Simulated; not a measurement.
An input:

Input:
```yaml
crystal:
  lattice:
    - [3.146625356, 0.0, 0.0]
    - [-1.573312678, 2.7250574945, 0.0]
    - [0.0, 0.0, 5.0382502593]
  atoms:
    - { symbol: Mg, position: [0.3333333333, 0.6666666667, 0.25] }
    - { symbol: Mg, position: [0.6666666667, 0.3333333333, 0.75] }
kpoints:
  mp_grid: { grid: [15, 15, 8] }
  band_path:
    path:
      - [[0.0, 0.0, 0.0], [0.5, 0.0, 0.0], [0.3333333333, 0.3333333333, 0.0], [0.0, 0.0, 0.0], [0.0, 0.0, 0.5], [0.5, 0.0, 0.5], [0.3333333333, 0.3333333333, 0.5], [0.0, 0.0, 0.5]]  # Γ-M-K-Γ-A-L-H-A
      - [[0.5, 0.0, 0.5], [0.5, 0.0, 0.0]]  # L-M
      - [[0.3333333333, 0.3333333333, 0.5], [0.3333333333, 0.3333333333, 0.0]]  # H-K
    npoints: 12
basis: { xc_grid: 2 }
hamiltonian:
  xc: lda
  pseudopotentials: { kind: paw }
scf:
  n_extra_bands: 8
  convergence: { dr2_threshold: 0.0000000001 }
  occupations: { method: gaussian, width: 0.1 }
checkpoint: { write: metal.run }
output:
  forces: true
  stress: true
  eigenvalues: true
  cutoff_correction: 700 eV
  dos:
    e_range: [-15.0, 12.0]
    de: 0.05
    nscf_kmesh: { grid: [23, 23, 12] }
    projected: { site_lists: { cell: [Mg] } }
```

### Question
How many symmetry operations and irreducible k-points will the run report?

### Answer
24 operations, 135 of 1800 k-points.

### Question
With a cutoff of 420 eV, how many plane waves at Γ?

### Answer
845.

It took about 16 core-seconds (a rough figure) on shared server cores.

Space group P6_3/mmc (hcp (Mg type)). The LDA relaxation kept the symmetry of its start.

Potentials: the later of the program's two PAW sets.

The program is a plane-wave DFT code.
